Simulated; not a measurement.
Here is the system:

CrB2:
Space group I4/mmm (No. 139); a = 2.8277 Å, b = 2.8277 Å, c = 5.9168 Å, α = 90.00°, β = 90.00°, γ = 90.00°

| atom | site | symmetry | x | y | z |
|---|---|---|---|---|---|
| Cr | 2a | 4/mmm | 0.0000 | 0.0000 | 0.0000 |
| B | 4e | 4mm | 0.0000 | 0.0000 | 0.3569 |
(The calculation used a cell of 3 atoms; values per cell refer to that cell.)

This is the PBEsol-relaxed structure.

### Question
All from the unnamed program at the PBEsol level (PAW), unless another level is named. Give the highest zone-centre frequency.

### Answer
919 cm⁻¹.

### Question
Give the bulk modulus (Birch–Murnaghan fit).

### Answer
264 GPa.

The cell is a constructed one: a structure type filled with these elements; neither database checked (COD, Materials Project) lists it. COD files the formula under space group No. 191, so this cell is another polymorph or a model. Its standing as an ambient phase is unchecked. Symmetry was held in the PBEsol relaxation; of distortions, only those at the zone centre were tested. The workflow began spin-polarised and lost its moments. As this level gives no gap, phonon frequencies hold no LO–TO term and depend on the k-mesh and smearing (Fermi–Dirac, 0.1 eV here).

Potentials: the earlier of the program's two PAW sets. The files were generated under PBE; for other functionals the program regenerates the frozen cores, and for LDA and PBEsol the local potential too.
